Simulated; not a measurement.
BaF2:
Space group Fm-3m (No. 225); a = b = c = 6.044 Å, α = β = γ = 90.00°

| atom | site | symmetry | x | y | z |
|---|---|---|---|---|---|
| Ba | 4a | m-3m | 0.0000 | 0.0000 | 0.0000 |
| F | 8c | -43m | 0.2500 | 0.2500 | 0.2500 |
(The calculation used a cell of 3 atoms; values per cell refer to that cell.)

A property workflow with the unnamed program at the LDA level (PAW), all on one shared machine, so costs are rough. They are CPU times relative to one bare SCF run on the 8×8×8 mesh.

| step | k-mesh, cutoff | relative cost |
|---|---|---|
| first relaxation (coarse mesh) | 7×7×7, 420 eV | 5 |
| final relaxation | 8×8×8, 420 eV | … |
| SCF, bands and DOS | 8×8×8 (DOS: 12×12×12), 420 eV | 6 |
| effective masses | 8×8×8, 420 eV | … |
| six volumes for the equation of state | 8×8×8, 420 eV | 6 |

Question: Estimate the withheld costs.

Answer: 
- effective masses, relative cost: 2
- final relaxation, relative cost: 4

The cell was relaxed with LDA under the symmetry of its start. Scalar-relativistic: spin–orbit coupling is off unless named, which matters more the heavier the elements.

Potentials: the earlier of the program's two PAW sets. The files were generated under PBE; for other functionals the program regenerates the frozen cores, and for LDA and PBEsol the local potential too.
